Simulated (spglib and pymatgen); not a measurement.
## LiCrO₂: a form to analyse

```yaml
crystal:
  lattice:
    - [1.45964, 0.84272, 4.75091]
    - [-1.45964, 0.84272, 4.75091]
    - [0.00000, -1.68544, 4.75091]
  atoms:
    - { symbol: Li, position: [0.00000, 0.00000, 0.00000] }
    - { symbol: Cr, position: [0.50000, 0.50000, 0.50000] }
    - { symbol: O, position: [0.24188, 0.24188, 0.24188] }
    - { symbol: O, position: [0.75812, 0.75812, 0.75812] }
```

Q: Give the reciprocal lattice vectors (with 2π) and the volume of the Brillouin zone.

A: rows in 1/Å:
```
 2.1523   1.2426   0.4408
-2.1523   1.2426   0.4408
 0.0000  -2.4853   0.4408
```

Zone volume 7.074 Å⁻³.

Q: Reduce the Γ-centred 14×14×14 Monkhorst–Pack mesh by symmetry and time reversal: how many points are left?

A: 288 of 2744.

Q: Give a standard band path and its points in this reciprocal basis.

A: Several could match; the one computed here: the path of Hinuma et al. (seekpath, lattice type hR1): Γ–T, T–H_2, H_0–L, L–Γ, Γ–S_0, S_2–F, F–Γ.

```csv
point,k1,k2,k3
Γ,0.0000,0.0000,0.0000
T,0.5000,0.5000,0.5000
H_2,0.8124,0.1876,0.5000
H_0,0.5000,-0.1876,0.1876
L,0.5000,0.0000,0.0000
S_0,0.3438,-0.3438,0.0000
S_2,0.6562,0.0000,0.3438
F,0.5000,0.0000,0.5000
```

Structure: Materials Project mp-18793, relaxed with DFT. (spglib and pymatgen; tolerance 0.01 Å.)
